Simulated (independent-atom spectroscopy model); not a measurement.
**X-ray reflectivity of B₄C / Si**

Model calculation of the specular X-ray reflectivity by Parratt recursion with Névot-Croce roughness and Henke factors; no beam divergence or background; θ is the grazing angle of incidence, not 2θ. Photon energy 6930.3 eV; layers from the top.

```
layer  density (g/cm³)  thickness (nm)  roughness of its top (nm)
  B₄C             2.35            2.34                       0.38
   Si             2.33       substrate                       0.64
```

```
θ (°)  log₁₀ R
  0.1    -0.01
 0.15    -0.01
  0.2    -0.02
 0.25    -0.08
  0.3    -0.95
 0.35    -1.42
  0.4    -1.75
 0.45    -2.02
  0.5    -2.25
 0.55    -2.45
  0.6    -2.64
 0.65    -2.81
  0.7    -2.96
 0.75    -3.11
  0.8    -3.24
 0.85    -3.37
  0.9    -3.49
 0.95    -3.60
    1    -3.71
 1.05    -3.81
  1.1    -3.91
 1.15    -4.00
  1.2    -4.09
 1.25    -4.17
  1.3    -4.25
 1.35    -4.33
  1.4    -4.40
 1.45    -4.47
  1.5    -4.54
 1.55    -4.61
  1.6    -4.67
 1.65    -4.74
  1.7    -4.80
 1.75    -4.86
  1.8    -4.92
 1.85    -4.98
  1.9    -5.04
 1.95    -5.10
    2    -5.16
 2.05    -5.22
```

The reflectivity stays below one half from 0.3° on. Away from its ends the grid shows no minima deeper than 0.02 in log₁₀ R, and log₁₀ R is -5.2 at 2.05°.
